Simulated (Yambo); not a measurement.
Yambo run on Cs$_{3}$Bi (space group Fm-3m, No. 225). The wavefunctions are norm-conserving PBE (stringent potentials; Quantum ESPRESSO, 88 Ry, scalar-relativistic) ones on a 2×2×2 mesh (25 occupied bands); a = b = c = 6.488 Å, α = β = γ = 60.00°.

Yambo input:

```
rim_cut
HF_and_locXC
RandQpts= 1000000
RandGvec= 1 Ry
EXXRLvcs= 88 Ry
VXCRLvcs= 352 Ry
% QPkrange
 1 | 1 | 25 | 26 |
 2 | 2 | 25 | 26 |
 3 | 3 | 25 | 26 |
%
```

k points by index: 1 = Γ, 2 = L, 3 = X.

Resulting energies as the program prints them:

```
#    K-point    Band    Eo [eV]    Ehf [eV]    Vxc [eV]    Vnlxc [eV]
#
    1    25    -0.439765    -2.110918    -9.603508    -11.27466
    1    26    0.491962    3.972076    -7.526690    -4.046576
    2    25    -0.510827    -2.140757    -9.399247    -11.02918
    2    26    2.282263    6.543385    -7.745157    -3.484034
    3    25    0.000000    -1.650033    -10.10342    -11.75345
    3    26    1.122411    4.884120    -7.249799    -3.488090
```
Exchange alone, without screening.

Spin-orbit coupling is not included.

Geometry relaxed with PBEsol.

The structure is a Materials Project entry; no match was found in the copy of COD used, and its stability was not checked.
